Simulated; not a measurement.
Input, command and steps of a relaxation.

```yaml
crystal:
  lattice:
    - [10.4, 0.0, 0.0]
    - [0.0, 13.9, 0.0]
    - [0.0, 0.0, 13.8]
  atoms:
    - { symbol: H, position: [0.4330459085, 0.423897437, 0.4410128568] }
    - { symbol: H, position: [0.5669540915, 0.576102563, 0.5589871432] }
    - { symbol: H, position: [0.4495567137, 0.3292677725, 0.5774636811] }
    - { symbol: H, position: [0.5504432863, 0.6707322275, 0.4225363189] }
    - { symbol: C, position: [0.4902755471, 0.4021532008, 0.5838334458] }
    - { symbol: C, position: [0.5097244529, 0.5978467992, 0.4161665542] }
    - { symbol: "N", position: [0.4768187903, 0.4537176062, 0.5026480964] }
    - { symbol: "N", position: [0.5231812097, 0.5462823938, 0.4973519036] }
    - { symbol: O, position: [0.5427467046, 0.4328970687, 0.6589595543] }
    - { symbol: O, position: [0.4572532954, 0.5671029313, 0.3410404457] }
basis:
  ecutwfc: 420
kpoints:
  mp_grid: { grid: [1, 1, 1] }
hamiltonian:
  xc: pbe
  dispersion: d3bj
scf:
  occupations: { method: gaussian, width: 0.01 }
output:
  forces: true
  eigenvalues: true
relax:
  adjacent_minimum: "off"
  f_tol: 0.01
  max_steps: 60
```

```bash
dft run input.yaml --threads 4 --pin off --max-ram 9216MiB --backend cpu --events-out ev --progress --plain --runs-dir out
```

Computed with DFT PBE+D3(BJ), scalar-relativistic, plane waves, PAW.

Of 9 frames 9 are shown, positions in Å and forces in eV/Å; the SCF threshold varies from step to step. The mark taken_back stands on steps that the optimiser undid.

```xyz
10
Lattice="10.4000 0.0000 0.0000 0.0000 13.9000 0.0000 0.0000 0.0000 13.8000" Properties=species:S:1:pos:R:3:forces:R:3 pbc="T T T" step=1 free_energy_over_end_meV_per_atom=15.08
H     4.5037    5.8922    6.0860    0.6380    1.0180    0.7310
H     5.8963    8.0078    7.7140   -0.6380   -1.0180   -0.7310
H     4.6754    4.5768    7.9690   -0.0920   -0.1650   -0.0750
H     5.7246    9.3232    5.8310    0.0920    0.1650    0.0750
C     5.0989    5.5899    8.0569    0.7950    0.2240    1.9560
C     5.3011    8.3101    5.7431   -0.7950   -0.2240   -1.9560
N     4.9589    6.3067    6.9365   -0.5830   -0.5050   -1.1390
N     5.4411    7.5933    6.8635    0.5830    0.5050    1.1390
O     5.6446    6.0173    9.0936   -0.5270   -0.3370   -1.1010
O     4.7554    7.8827    4.7064    0.5270    0.3370    1.1010
10
Lattice="10.4000 0.0000 0.0000 0.0000 13.9000 0.0000 0.0000 0.0000 13.8000" Properties=species:S:1:pos:R:3:forces:R:3 pbc="T T T" step=2 free_energy_over_end_meV_per_atom=3.55
H     4.5207    5.9345    6.0875    0.2130    0.4310    0.1630
H     5.8793    7.9655    7.7125   -0.2130   -0.4310   -0.1630
H     4.6770    4.5715    7.9799   -0.0560   -0.0570   -0.0810
H     5.7230    9.3285    5.8201    0.0560    0.0570    0.0810
C     5.1019    5.5885    8.0685    0.3530    0.0510    0.8880
C     5.2981    8.3115    5.7315   -0.3530   -0.0510   -0.8880
N     4.9605    6.3081    6.9370   -0.2820   -0.3500   -0.4350
N     5.4395    7.5919    6.8630    0.2820    0.3500    0.4350
O     5.6441    6.0180    9.0899   -0.1840   -0.0670   -0.4250
O     4.7559    7.8820    4.7101    0.1840    0.0670    0.4250
10
Lattice="10.4000 0.0000 0.0000 0.0000 13.9000 0.0000 0.0000 0.0000 13.8000" Properties=species:S:1:pos:R:3:forces:R:3 pbc="T T T" step=3 free_energy_over_end_meV_per_atom=0.47
H     4.5297    5.9713    6.0759   -0.0120    0.0590   -0.0890
H     5.8703    7.9287    7.7241    0.0120   -0.0590    0.0890
H     4.6768    4.5704    7.9860    0.0140    0.0100   -0.0290
H     5.7232    9.3296    5.8140   -0.0140   -0.0100    0.0290
C     5.1084    5.5881    8.0762   -0.0590   -0.0260    0.0300
C     5.2916    8.3119    5.7238    0.0590    0.0260   -0.0300
N     4.9611    6.3074    6.9332   -0.0500   -0.2130    0.0370
N     5.4389    7.5926    6.8668    0.0500    0.2130   -0.0370
O     5.6454    6.0295    9.0851    0.0560    0.0680    0.0130
O     4.7546    7.8705    4.7149   -0.0560   -0.0680   -0.0130
10
Lattice="10.4000 0.0000 0.0000 0.0000 13.9000 0.0000 0.0000 0.0000 13.8000" Properties=species:S:1:pos:R:3:forces:R:3 pbc="T T T" step=4 free_energy_over_end_meV_per_atom=1.04 taken_back
H     4.5439    5.9736    6.0626   -0.0800   -0.0050   -0.0560
H     5.8561    7.9264    7.7374    0.0800    0.0050    0.0560
H     4.6703    4.5737    7.9881   -0.0310   -0.0230    0.0510
H     5.7297    9.3263    5.8119    0.0310    0.0230   -0.0510
C     5.0987    5.5912    8.0815    0.2000   -0.0880   -0.0540
C     5.3013    8.3088    5.7185   -0.2000    0.0880    0.0540
N     4.9615    6.2966    6.9313    0.1040    0.5700   -0.0280
N     5.4385    7.6034    6.8687   -0.1040   -0.5700    0.0280
O     5.6614    6.0309    9.0785   -0.1120    0.0560    0.0040
O     4.7386    7.8691    4.7215    0.1120   -0.0560   -0.0040
10
Lattice="10.4000 0.0000 0.0000 0.0000 13.9000 0.0000 0.0000 0.0000 13.8000" Properties=species:S:1:pos:R:3:forces:R:3 pbc="T T T" step=5 free_energy_over_end_meV_per_atom=0.17
H     4.5300    5.9780    6.0688   -0.0100    0.0320   -0.0430
H     5.8700    7.9220    7.7312    0.0100   -0.0320    0.0430
H     4.6776    4.5707    7.9864    0.0100    0.0050    0.0030
H     5.7224    9.3293    5.8136   -0.0100   -0.0050   -0.0030
C     5.1068    5.5890    8.0770   -0.0230   -0.0050   -0.0180
C     5.2932    8.3110    5.7230    0.0230    0.0050    0.0180
N     4.9600    6.3047    6.9315    0.0100    0.0000    0.0090
N     5.4400    7.5953    6.8685   -0.0100    0.0000   -0.0090
O     5.6477    6.0352    9.0825    0.0170    0.0350   -0.0050
O     4.7523    7.8648    4.7175   -0.0170   -0.0350    0.0050
10
Lattice="10.4000 0.0000 0.0000 0.0000 13.9000 0.0000 0.0000 0.0000 13.8000" Properties=species:S:1:pos:R:3:forces:R:3 pbc="T T T" step=6 free_energy_over_end_meV_per_atom=0.03
H     4.5286    5.9899    6.0596   -0.0090    0.0040   -0.0070
H     5.8714    7.9101    7.7404    0.0090   -0.0040    0.0070
H     4.6816    4.5717    7.9870   -0.0040    0.0100    0.0200
H     5.7184    9.3283    5.8130    0.0040   -0.0100   -0.0200
C     5.1042    5.5928    8.0749    0.0030   -0.0290   -0.0710
C     5.2958    8.3072    5.7251   -0.0030    0.0290    0.0710
N     4.9582    6.3054    6.9276    0.0120    0.0140    0.0180
N     5.4418    7.5946    6.8724   -0.0120   -0.0140   -0.0180
O     5.6485    6.0459    9.0758    0.0030    0.0190    0.0250
O     4.7515    7.8541    4.7242   -0.0030   -0.0190   -0.0250
10
Lattice="10.4000 0.0000 0.0000 0.0000 13.9000 0.0000 0.0000 0.0000 13.8000" Properties=species:S:1:pos:R:3:forces:R:3 pbc="T T T" step=7 free_energy_over_end_meV_per_atom=0.01
H     4.5266    5.9947    6.0579    0.0000   -0.0070    0.0080
H     5.8734    7.9053    7.7421    0.0000    0.0070   -0.0080
H     4.6822    4.5717    7.9891   -0.0020   -0.0020    0.0000
H     5.7178    9.3283    5.8109    0.0020    0.0020    0.0000
C     5.1054    5.5922    8.0725    0.0070    0.0110    0.0080
C     5.2946    8.3078    5.7275   -0.0070   -0.0110   -0.0080
N     4.9610    6.3047    6.9261   -0.0210   -0.0020   -0.0560
N     5.4390    7.5953    6.8739    0.0210    0.0020    0.0560
O     5.6468    6.0491    9.0742    0.0040   -0.0040    0.0040
O     4.7532    7.8509    4.7258   -0.0040    0.0040   -0.0040
10
Lattice="10.4000 0.0000 0.0000 0.0000 13.9000 0.0000 0.0000 0.0000 13.8000" Properties=species:S:1:pos:R:3:forces:R:3 pbc="T T T" step=8 free_energy_over_end_meV_per_atom=0.00
H     4.5272    5.9938    6.0567   -0.0010    0.0010    0.0020
H     5.8728    7.9062    7.7433    0.0010   -0.0010   -0.0020
H     4.6814    4.5725    7.9892    0.0030   -0.0020    0.0020
H     5.7186    9.3275    5.8108   -0.0030    0.0020   -0.0020
C     5.1059    5.5926    8.0719   -0.0080   -0.0010   -0.0030
C     5.2941    8.3074    5.7281    0.0080    0.0010    0.0030
N     4.9604    6.3046    6.9250    0.0040    0.0090    0.0030
N     5.4396    7.5954    6.8750   -0.0040   -0.0090   -0.0030
O     5.6476    6.0496    9.0734    0.0030   -0.0020   -0.0010
O     4.7524    7.8504    4.7266   -0.0030    0.0020    0.0010
10
Lattice="10.4000 0.0000 0.0000 0.0000 13.9000 0.0000 0.0000 0.0000 13.8000" Properties=species:S:1:pos:R:3:forces:R:3 pbc="T T T" step=9 free_energy_over_end_meV_per_atom=0.00
H     4.5272    5.9938    6.0567   -0.0010    0.0010    0.0020
H     5.8728    7.9062    7.7433    0.0010   -0.0010   -0.0020
H     4.6814    4.5725    7.9892    0.0030   -0.0020    0.0020
H     5.7186    9.3275    5.8108   -0.0030    0.0020   -0.0020
C     5.1059    5.5926    8.0719   -0.0080   -0.0010   -0.0030
C     5.2941    8.3074    5.7281    0.0080    0.0010    0.0030
N     4.9604    6.3046    6.9250    0.0040    0.0090    0.0030
N     5.4396    7.5954    6.8750   -0.0040   -0.0090   -0.0030
O     5.6476    6.0496    9.0734    0.0030   -0.0020   -0.0020
O     4.7524    7.8504    4.7266   -0.0030    0.0020    0.0020
```

It took 16 s on 4 threads of Arm Neoverse V2, on a shared host, peak memory 1 GiB.